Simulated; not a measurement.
**A decomposition energy, worked out: Y4Be**

Theory: DFT PBE, scalar-relativistic, plane waves, PAW. Settings: cutoff 420 eV, Γ-centred meshes spaced at most about 0.3 Å⁻¹, and about 0.25 Å⁻¹ or finer for metals (2π included), Gaussian smearing. No spin polarisation.

Formation energies are uncorrected and refer to the elements' standard structures at the same level.

All energies are static (0 K, no zero-point motion).

A trial structure of Y4Be (reached from: random cell; relaxed: space group Im-3m (No. 229), a = 6.666 Å) has a formation energy of 0.485 eV/atom. At its composition the lowest mixture among the elements and 1 reference phase computed alike (others may be missing) consists of these:

```tsv
phase	source	ΔE_f (eV/atom)
Y (solid)	element	0.000
YBe13 (Fm-3c)	Materials Project	-0.186
```

Q: Write the balanced decomposition and find its energy per atom, per formula unit and per mole of formula units.

A: Balancing Y and Be gives 13 Y4Be → 51 Y + YBe13. The left side holds 65 atoms, and the products take 51/65 (Y) and 14/65 (YBe13) of them. The mixture therefore lies at 51/65 × (0.000) + 14/65 × (-0.186) = -0.040 eV/atom. The reaction energy is -0.040 − (0.485) = -0.525 eV/atom. Times 5 atoms that is -2.625 eV per Y4Be, and times 96.485 it is -253 kJ per mole of Y4Be. Decomposition is downhill, so the trial structure is unstable against this mixture.
